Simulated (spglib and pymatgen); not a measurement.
Space group Pnma (No. 62); a = 10.3739 Å, b = 3.4749 Å, c = 3.7929 Å, α = 90.00°, β = 90.00°, γ = 90.00°

| atom | site | symmetry | x | y | z |
|---|---|---|---|---|---|
| Zr | 4c | .m. | 0.1192 | 0.2500 | 0.2500 |
| O | 4c | .m. | 0.2156 | 0.7500 | 0.4013 |
| O | 4c | .m. | 0.0265 | 0.2500 | 0.7599 |

Q: List all atoms of the conventional cell.

A: 12 atoms, in fractional coordinates:

```json
[
 {"atom": "Zr", "x": "0.1192", "y": "0.2500", "z": "0.2500"},
 {"atom": "Zr", "x": "0.3808", "y": "0.7500", "z": "0.7500"},
 {"atom": "Zr", "x": "0.6192", "y": "0.2500", "z": "0.2500"},
 {"atom": "Zr", "x": "0.8808", "y": "0.7500", "z": "0.7500"},
 {"atom": "O", "x": "0.2156", "y": "0.7500", "z": "0.4013"},
 {"atom": "O", "x": "0.2844", "y": "0.2500", "z": "0.9013"},
 {"atom": "O", "x": "0.7156", "y": "0.7500", "z": "0.0987"},
 {"atom": "O", "x": "0.7844", "y": "0.2500", "z": "0.5987"},
 {"atom": "O", "x": "0.0265", "y": "0.2500", "z": "0.7599"},
 {"atom": "O", "x": "0.4735", "y": "0.7500", "z": "0.2599"},
 {"atom": "O", "x": "0.5265", "y": "0.2500", "z": "0.7401"},
 {"atom": "O", "x": "0.9735", "y": "0.7500", "z": "0.2401"}
]
```

Structure: Materials Project mp-755759, relaxed with DFT. Analysis: spglib and pymatgen, 0.01 Å.
